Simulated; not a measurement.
Relaxed Mg$_{2}$Sn (antifluorite type, space group Fm-3m):

```
Mg2Sn
1.0
    0.00000     6.81611     6.81611
    3.40806     3.40806     6.81611
    3.40806     3.40806     0.00000
Sn Mg
2 4
Direct
  0.00000   0.00000   0.00000
  0.50000   0.00000   0.00000
  0.00000   0.25000   0.25000
  0.50000   0.25000   0.25000
  0.00000   0.75000   0.75000
  0.50000   0.75000   0.75000
```

A phonon eigenvector at X = (0.5, 0.5, 0.0) is frozen into this cell: atom i moves by Q times the vector below, so Q is the largest atomic displacement, in Å. The cell is held. It is one choice among 2 degenerate patterns. (q is in reciprocal vectors of the primitive cell; the cell shown is doubled to hold the pattern.)

| atom | x | y | z |
|---|---|---|---|
| Mg3 | 0.000 | -1.000 | 0.000 |
| Mg4 | 0.000 | 1.000 | 0.000 |
| Mg5 | 0.000 | 1.000 | 0.000 |
| Mg6 | 0.000 | -1.000 | 0.000 |

Atoms not listed stay in place.

These are PBE (plane waves to 420 eV, PAW, scalar-relativistic) values and carry that method's errors. k mesh 12×12×12 (Γ-centred), Fermi-Dirac smearing 0.05 eV. The energy includes the smearing's −TS. With partly filled bands, energies and forces of such displacements shift with the k mesh and the smearing. At this level the bands of Mg2Sn touch or barely overlap; measurements give the solid a gap. Mg2Sn was relaxed with its symmetry unable to fall. ΔE is measured from the undisplaced structure.

```csv
Q (Å),ΔE (eV/cell),−dE/dQ from forces (eV/Å)
-0.100,[?],0.795
-0.083,[?],0.663
-0.067,0.0177,0.530
-0.050,0.0099,0.398
-0.033,0.0044,0.265
-0.017,0.0011,0.133
0.000,0.0000,0.000
0.017,0.0011,-0.133
0.033,0.0044,-0.265
0.050,0.0099,-0.398
0.067,0.0177,-0.530
0.083,[?],-0.663
0.100,[?],-0.795
```

Some entries are withheld; supply them.


- -0.100, ΔE (eV/cell): 0.0398
- -0.083, ΔE (eV/cell): 0.0276
- 0.083, ΔE (eV/cell): 0.0276
- 0.100, ΔE (eV/cell): 0.0398

(A displaced cell: forces are minus the slopes of the energy, force constants its curvatures, and phonons follow from these.)
